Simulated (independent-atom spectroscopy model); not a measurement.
**X-ray reflectivity of CuO / MgO / SrTiO₃**

Model calculation of the specular X-ray reflectivity by Parratt recursion with Névot-Croce roughness and Henke factors; no beam divergence or background; θ is the grazing angle of incidence, not 2θ. Photon energy 8047.8 eV; layers from the top.

| layer | density (g/cm³) | thickness (nm) | roughness of its top (nm) |
| --- | --- | --- | --- |
| CuO | 5.9 | 2.82 | 0.94 |
| MgO | 3.46 | 21.7 | 0.31 |
| SrTiO₃ | 5.12 | substrate | 0.31 |

| θ (°) | log₁₀ R |
| --- | --- |
| 0.09 | 0.00 |
| 0.13 | -0.01 |
| 0.17 | -0.01 |
| 0.21 | -0.02 |
| 0.25 | -0.03 |
| 0.29 | -0.29 |
| 0.33 | -0.52 |
| 0.37 | -1.60 |
| 0.41 | -1.38 |
| 0.45 | -1.35 |
| 0.49 | -1.77 |
| 0.53 | -2.14 |
| 0.57 | -1.92 |
| 0.61 | -1.96 |
| 0.65 | -2.30 |
| 0.69 | -2.63 |
| 0.73 | -2.48 |
| 0.77 | -2.45 |
| 0.81 | -2.69 |
| 0.85 | -3.12 |
| 0.89 | -3.11 |
| 0.93 | -2.96 |
| 0.97 | -3.08 |
| 1.01 | -3.50 |
| 1.05 | -3.88 |
| 1.09 | -3.62 |
| 1.13 | -3.56 |
| 1.17 | -3.82 |
| 1.21 | -4.51 |
| 1.25 | -4.71 |
| 1.29 | -4.25 |
| 1.33 | -4.24 |
| 1.37 | -4.56 |
| 1.41 | -5.46 |
| 1.45 | -5.84 |
| 1.49 | -4.99 |
| 1.53 | -4.80 |
| 1.57 | -4.87 |
| 1.61 | -5.25 |
| 1.65 | -6.83 |
| 1.69 | -5.54 |
| 1.73 | -5.01 |
| 1.77 | -4.95 |
| 1.81 | -5.26 |
| 1.85 | -6.38 |
| 1.89 | -5.68 |
| 1.93 | -5.16 |
| 1.97 | -5.11 |
| 2.01 | -5.43 |
| 2.05 | -6.44 |

The reflectivity stays below one half from 0.33° on. Away from its ends the grid shows 9 minima deeper than 0.02 in log₁₀ R, and log₁₀ R is -6.4 at 2.05°.
